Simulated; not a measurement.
**From formation energies to a reaction energy: In4Sb**

All numbers below come from DFT PBE, scalar-relativistic, plane waves, PAW. All cells share a 420 eV cutoff and Γ-centred k meshes spaced at most about 0.3 Å⁻¹ (about 0.25 or finer for metals, 2π included). No spin polarisation.

The zero of energy is the elements' standard structures at the same level; no fitted shifts are applied.

These are static total energies at zero pressure. These runs have no spin–orbit coupling, which can matter for Sb.

A trial structure of In4Sb (reached from: random cell; relaxed: space group Pm-3m (No. 221), a = 5.581 Å) has a formation energy of 0.418 eV/atom. At its composition the lowest mixture among the elements and 5 reference phases computed alike (others may be missing) consists of these:

```json
{"phase": "In (solid)", "source": "element", "ΔE_f (eV/atom)": "-0.002"}
{"phase": "InSb (F-43m)", "source": "COD", "ΔE_f (eV/atom)": "-0.128"}
```

The lowest database cell of In (-0.002) lies slightly below the reference, hence the non-zero entry.

**Question.** Write the balanced decomposition and find its energy per atom, per formula unit and per mole of formula units.

**Answer.** Balancing In and Sb gives In4Sb → 3 In + InSb. The left side holds 5 atoms, and the products take 3/5 (In) and 2/5 (InSb) of them. The mixture therefore lies at 3/5 × (-0.002) + 2/5 × (-0.128) = -0.052 eV/atom. The reaction energy is -0.052 − (0.418) = -0.470 eV/atom. Times 5 atoms that is -2.350 eV per In4Sb, and times 96.485 it is -227 kJ per mole of In4Sb. Decomposition is downhill, so the trial structure is unstable against this mixture.
